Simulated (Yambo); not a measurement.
MgWO4 (space group P2/c, No. 13); a = 4.6851 Å, b = 5.6897 Å, c = 4.9386 Å, α = γ = 90.00°, β = 90.55°. With the G0W0 scissor the direct gap on the mesh is 5.42 eV. Axes are Cartesian, with cell vectors (Å) (4.69, 0.00, 0.00), (0.00, 5.69, 0.00), (-0.05, 0.00, 4.94).

Q: Can the lowest exciton of this BSE run be trusted, and with what binding energy? (Yambo, PBEsol bands; 4×4×4 mesh, 18 valence and 7 conduction bands, static screening with 96 bands and a 3 Ry block, scissor 2.00 eV, Tamm-Dancoff.)

A: The mesh holds a bound state, but the numbers are provisional. These are vertical excitations (zero momentum). The lowest state lies at 4.38 eV (dark for light along x), the direct quasiparticle gap on this mesh at 5.42 eV. Its binding energy, counted from that gap, is 1.05 eV; it spreads over about 51 k points of the mesh. Convergence with the mesh was not shown. The first optically allowed state is at 4.53 eV. The scissor comes from a G0W0 run whose convergence isn't established. Spin-orbit coupling is left out, which matters for elements this heavy: edges can move by tenths of an eV.

Geometry of the Materials Project entry, not relaxed at this level.

The structure is a Materials Project entry; no match was found in the copy of COD used, and its stability was not checked.
